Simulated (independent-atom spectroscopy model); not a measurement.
k-ratios are calculated against notional pure-element standards by Monte Carlo with 8000 tracks; absorption is included, secondary fluorescence is not, and H to Be give no line.

Task: At 25 keV and take-off angle 40° a compound of density 9.167 g/cm³ gives the k-ratios Er Lα 0.745, Fe Kα 0.0456, Sb Lα 0.155. It holds only these elements. What is its simplest formula?

Result: The composition follows by iterating the matrix correction: Er₆FeSb₂, with mass fractions Er 77.0 %, Fe 4.3 %, Sb 18.7 %. The matrix corrections, mass fraction over k-ratio, are Er 1.03, Fe 0.94, Sb 1.21; the escaping fractions of the generated X-rays are Er 0.89, Fe 0.86, Sb 0.63.

Run: 0.87 s of CPU time on 1 thread of Intel(R) Xeon(R) Processor @ 2.60GHz (shared host), peak memory 0.87 GiB. The time includes the standards where they had not yet been cached.
